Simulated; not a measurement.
PbS:
```xyz
2
Lattice="0.0000 3.2716 3.2716 3.2716 0.0000 3.2716 3.2716 3.2716 0.0000" Properties=species:S:1:pos:R:3 pbc="T T T"
S      1.6358     1.6358     1.6358
Pb     0.0000     0.0000     0.0000
```

Relaxed with PBEsol. DFT-PBEsol with PAW potentials gives a gap of 0.63 eV.

Question: What gap does HSE06 give on the same cell (PAW)?

Answer: 1.22 eV, 0.59 eV more. The hybrid was solved on a coarser mesh and at special points; its gap is the smallest among all of these.

```tsv
k	v1 PBEsol	c1 PBEsol	v1 HSE06	c1 HSE06
Γ	-1.83	2.41	___	___
X	-0.52	0.63	-0.55	1.22
L	-2.03	3.13	___	___
W	0.00	2.56	___	___
K	-0.38	1.74	___	___
```

Question: Top valence (v1) and lowest conduction level (c1) in eV from each method's valence maximum (which need not be a listed point): supply the withheld HSE06 values.

Answer: 
- Γ, v1 HSE06: -2.14
- Γ, c1 HSE06: 3.08
- W, v1 HSE06: 0.00
- W, c1 HSE06: 3.28
- L, v1 HSE06: -2.12
- L, c1 HSE06: 3.85
- K, v1 HSE06: -0.37
- K, c1 HSE06: 2.35

Cost on shared cores: the PBEsol run (SCF on a 7×7×7 mesh, then bands and DOS) very roughly 14 core-seconds, the HSE06 run (SCF on 6×6×6, then a few points) about 90 core-seconds (a rough figure); the tasks are unlike.

Space group F-43m (zinc blende). The start of the workflow was typed in or built on a structure type; neither database checked (COD, Materials Project) lists it. It is not the phase usual at ambient conditions (space group No. 225). The PBEsol relaxation kept the symmetry of its start. At this level the phase is mechanically unstable. Scalar-relativistic: spin–orbit coupling is off unless named, which matters more the heavier the elements.

Potentials: the earlier of the program's two PAW sets. The files were generated under PBE; for other functionals the program regenerates the frozen cores, and for LDA and PBEsol the local potential too.
